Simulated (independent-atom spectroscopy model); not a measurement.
# X-ray reflectivity of InP / WO₃ / Cu / WS₂ / SiC

Model calculation of the specular X-ray reflectivity by Parratt recursion with Névot-Croce roughness and Henke factors; no beam divergence or background; θ is the grazing angle of incidence, not 2θ. Photon energy 6930.3 eV; layers from the top.

```
layer  density (g/cm³)  thickness (nm)  roughness of its top (nm)
  InP              4.2            14.5                        0.8
  WO₃              6.3            53.1                       0.88
   Cu             7.76             6.4                       0.87
  WS₂             6.78            9.62                       0.46
  SiC             3.21       substrate                       0.63
```

```tsv
θ (°)	log₁₀ R
0.06	-0.02
0.07	-0.02
0.08	-0.02
0.09	-0.03
0.1	-0.03
0.11	-0.03
0.12	-0.04
0.13	-0.04
0.14	-0.05
0.15	-0.05
0.16	-0.05
0.17	-0.06
0.18	-0.06
0.19	-0.07
0.2	-0.07
0.21	-0.08
0.22	-0.09
0.23	-0.09
0.24	-0.10
0.25	-0.11
0.26	-0.12
0.27	-0.13
0.28	-0.15
0.29	-0.16
0.3	-0.19
0.31	-0.21
0.32	-0.25
0.33	-0.30
0.34	-0.38
0.35	-0.50
0.36	-0.73
0.37	-1.21
0.38	-2.64
0.39	-1.89
0.4	-1.34
0.41	-1.23
0.42	-1.38
0.43	-1.11
0.44	-1.05
0.45	-1.33
0.46	-1.46
0.47	-1.22
0.48	-1.21
0.49	-1.41
0.5	-1.67
0.51	-1.72
0.52	-1.67
0.53	-1.65
0.54	-1.72
0.55	-1.94
```

The reflectivity stays below one half from 0.33° on. Away from its ends the grid shows 4 minima deeper than 0.02 in log₁₀ R, and log₁₀ R is -1.9 at 0.55°.
